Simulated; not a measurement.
AlGaN₂:
```yaml
crystal:
  lattice:
    - [3.14733, 0.00000, 0.00000]
    - [-1.57366, 2.72567, 0.00000]
    - [0.00000, 0.00000, 10.18418]
  atoms:
    - { symbol: Ga, position: [0.33333, 0.66667, 0.00420] }
    - { symbol: N, position: [0.33333, 0.66667, 0.19636] }
    - { symbol: Ga, position: [0.66667, 0.33333, 0.26018] }
    - { symbol: N, position: [0.66667, 0.33333, 0.45293] }
    - { symbol: Al, position: [0.33333, 0.66667, 0.50955] }
    - { symbol: N, position: [0.33333, 0.66667, 0.69593] }
    - { symbol: Al, position: [0.66667, 0.33333, 0.75329] }
    - { symbol: N, position: [0.66667, 0.33333, 0.93970] }
```

Tensor components refer to the Cartesian frame of this cell.

Problem. Give the proper piezoelectric stress tensor with relaxed ions from PBEsol in a plane-wave PAW code.

Solution. In C/m², rows x, y, z, Voigt columns; mesh uncertainty up to 0.00.
```
 0.00   0.00   0.00   0.00  -0.33  -0.01
-0.01   0.01   0.00  -0.33   0.00   0.00
-0.54  -0.54   1.16   0.00   0.00   0.00
```

The elastic tensor of the same run (GPa):

```
      1     2     3     4     5     6
-  ----  ----  ----  ----  ----  ----
1   361   132  98.8  -0.2   0.0   0.0
2   132   361  98.8   0.2   0.0   0.0
3  98.8  98.8   375   0.0   0.0   0.0
4  -0.2   0.2   0.0  98.6   0.0   0.0
5   0.0   0.0   0.0   0.0  98.6  -0.2
6   0.0   0.0   0.0   0.0  -0.2   114
```

Problem. Convert to strain constants d = e·S.

Solution. In pC/N:
```
 0.0   0.0   0.0   0.0  -3.3  -0.1
 0.0   0.0   0.0  -3.3   0.0   0.0
-1.9  -1.9   4.1   0.0   0.0   0.0
```

Space group P3m1. The start of the workflow was typed in or built on a structure type; the Crystallography Open Database copy checked does not list it. Whether it is the stable phase at ambient conditions was not checked. The PBEsol relaxation kept the symmetry of its start; whether a distortion lowers the energy is not shown. Signs of piezoelectric constants follow the polarity of the cell as given.

Potentials: the earlier of the program's two PAW sets. The files were generated under PBE; for other functionals the program regenerates the frozen cores, and for LDA and PBEsol the local potential too.
